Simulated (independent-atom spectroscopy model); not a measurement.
**Angle-resolved photoemission from 1.2 nm BaTiO₃ on InP**

Model calculation of the angle-resolved photoelectron peak ratio of a uniform film on a substrate, with effective attenuation lengths from TPP-2M inelastic mean free paths (nominal band gaps) corrected for elastic scattering by the single-scattering albedo, Dirac-Hartree-Slater cross sections, magic-angle geometry in the dipole approximation. Angles are from the surface normal. Film BaTiO₃ (5.51 g/cm³) on InP (4.81 g/cm³), photon energy 1486.7 eV, peaks Ba 3d5/2 (film) and In 3d5/2 (substrate).

Attenuation lengths: 1.23 nm for the film peak in the film, 1.69 nm for the substrate peak in the film and 1.98 nm in the substrate.

The ratio is R = R∞·[1 − exp(−d/(L_f cos θ))]/exp(−d/(L_s cos θ)), with L_f and L_s the first two lengths and R∞ = 0.8608 the ratio of the bulk signals, which holds the third.

```
emission angle (°)  film/substrate ratio
                 0                  1.09
                10                  1.11
                20                  1.18
                30                  1.32
                40                  1.57
                45                  1.76
                50                  2.03
                55                  2.42
```
